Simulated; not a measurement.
Starting cell, hypothetical Sc (diamond):

```
Sc
1.0
    0.00000     6.25779     6.25779
    3.12890     3.12890     6.25779
    3.12890     3.12890     0.00000
Sc
4
Direct
  0.00000   0.25000   0.25000
  0.50000   0.25000   0.25000
  0.00000   0.00000   0.00000
  0.50000   0.00000   0.00000
```

A phonon eigenvector at X = (0.5, 0.5, 0.0) is frozen into this cell: atom i moves by Q times the vector below, so Q is the largest atomic displacement, in Å. The cell is held. It is one choice among 2 degenerate patterns. (q is in reciprocal vectors of the primitive cell; the cell shown is doubled to hold the pattern.)

| atom | x | y | z |
|---|---|---|---|
| Sc1 | 0.993 | 0.122 | 0.000 |
| Sc2 | -0.993 | -0.122 | 0.000 |
| Sc3 | 0.122 | 0.993 | 0.000 |
| Sc4 | -0.122 | -0.993 | 0.000 |

Calculation: PBEsol (plane waves to 420 eV, PAW, scalar-relativistic). k mesh 13×13×13 (Γ-centred), Fermi-Dirac smearing 0.05 eV. The energy includes the smearing's −TS. With partly filled bands, energies and forces of such displacements shift with the k mesh and the smearing. Sc is run without spin polarisation. Sc was placed on the diamond prototype; in this space group it isn't among the measured cells at hand, so it is a hypothetical phase, unless it forms under other conditions; the measured ambient cells at hand have space group No. 194. Sc was relaxed with its symmetry unable to fall. ΔE is measured from the undisplaced structure. The last digit holds for this mesh only.

```csv
Q (Å),ΔE (meV/cell)
-0.660,-3173.5
-0.550,withheld
-0.440,-1616.9
-0.330,-941.9
-0.220,-423.4
-0.110,-106.0
0.000,0.0
0.110,-106.0
0.220,-423.4
0.330,-941.9
0.440,-1616.9
0.550,withheld
0.660,-3173.5
```

Q: Fit an even polynomial form (powers 2, 4, 6) to the given rows and predict ΔE at Q = 0.550.

A: Least squares on the 11 given rows: ΔE = (-8901)·Q² + (2101)·Q⁴ + (3690)·Q⁶, in meV/cell with Q in Å; root-mean-square residual 1.48 meV/cell. At 0.550 the fit gives -2398.2 meV/cell; the calculation gives -2383.5 meV/cell, so the interpolation is off by -14.7 (-0.6 %). The quadratic term alone would give -2692.6 meV/cell: it is negative, as the undisplaced cell is unstable along this move.

(A displaced cell: forces are minus the slopes of the energy, force constants its curvatures, and phonons follow from these.)
